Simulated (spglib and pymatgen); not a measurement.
Space group Fm-3m (No. 225); a = 6.451 Å, b = 6.451 Å, c = 6.451 Å, α = 90.00°, β = 90.00°, γ = 90.00°

```
atom  site  symmetry       x       y       z
----  ----  --------  ------  ------  ------
Ba      4a      m-3m  0.0000  0.0000  0.0000
S       4b      m-3m  0.5000  0.5000  0.5000
```

Question: List the spots of the zero-order Laue zone for the beam along [112].

Answer: one of each Friedel pair, out to 0.92 1/Å (kinematic intensities, thin crystal, no double diffraction; above 0.5 % of the strongest):

| hkl | g (1/Å) | d (Å) | I (%) |
|---|---|---|---|
| 1 1 -1 | 0.268 | 3.725 | 39 |
| 2 -2 0 | 0.438 | 2.281 | 100 |
| 3 -1 -1 | 0.514 | 1.945 | 12 |
| 1 -3 1 | 0.514 | 1.945 | 12 |
| 2 2 -2 | 0.537 | 1.862 | 67 |
| 4 0 -2 | 0.693 | 1.443 | 37 |
| 0 4 -2 | 0.693 | 1.443 | 37 |
| 3 3 -3 | 0.805 | 1.242 | 5.4 |
| 4 -4 0 | 0.877 | 1.140 | 20 |
| 5 1 -3 | 0.917 | 1.090 | 4.0 |
| 5 -3 -1 | 0.917 | 1.090 | 4.0 |
| 3 -5 1 | 0.917 | 1.090 | 4.0 |
| 1 5 -3 | 0.917 | 1.090 | 4.0 |

Coordinates from mp-1500 of the Materials Project (computed, not measured). Worked out with spglib and pymatgen to 0.01 Å.
